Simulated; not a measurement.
How long does this run take?

```yaml
crystal:
  lattice:
    - [2.428763, -8.348794, 0.0]
    - [2.428763, 8.348794, 0.0]
    - [-0.182576, 0.0, 6.19874]
  atoms:
    - { symbol: Li, position: [0.746448, 0.821689, 0.41063] }
    - { symbol: Li, position: [0.184405, 0.80235, 0.505203] }
    - { symbol: Li, position: [0.364235, 0.635765, 0.75] }
    - { symbol: Li, position: [0.19765, 0.815595, 0.994797] }
    - { symbol: Li, position: [0.821689, 0.746448, 0.91063] }
    - { symbol: Li, position: [0.178311, 0.253552, 0.08937] }
    - { symbol: Li, position: [0.80235, 0.184405, 0.005203] }
    - { symbol: Li, position: [0.635765, 0.364235, 0.25] }
    - { symbol: Li, position: [0.815595, 0.19765, 0.494797] }
    - { symbol: Li, position: [0.253552, 0.178311, 0.58937] }
    - { symbol: Sb, position: [0.33309, 0.66691, 0.25] }
    - { symbol: Sb, position: [0.66691, 0.33309, 0.75] }
    - { symbol: S, position: [0.07496, 0.92504, 0.25] }
    - { symbol: S, position: [0.92504, 0.07496, 0.75] }
kpoints:
  mp_grid: { grid: [6, 6, 5] }
scf:
  occupations: { method: fermi_dirac, width: 0.02 }
hamiltonian:
  xc: r2scan
  pseudopotentials: { kind: paw }
output:
  forces: true
  stress: true
  populations: true
  efg:
    quadrupole_moments_barn: { Li: -0.0401, Sb: -0.543, S: -0.0694 }
    contact_densities: true
```

```sh
dft run input.yaml --threads 1 --pin off --max-ram 2560MiB --backend cpu --events-out ev --progress --plain --runs-dir out
```

It runs on 1 thread of Arm Neoverse V2 (aarch64; 8 cores open to the job, memory cap 2.5 GiB, no GPU), a shared host with a load of 0.5 a core.

(1) How much time and memory should be set aside?

Answers

(1) About 1.7 min of wall time (1.7 min of CPU time) and 1.6 GiB. The run holds 72 valence electrons in 50 bands, about 6383 plane waves a k-point and 55 irreducible k-points, and took 8 SCF iterations. Times on a shared host vary by tens of per cent.
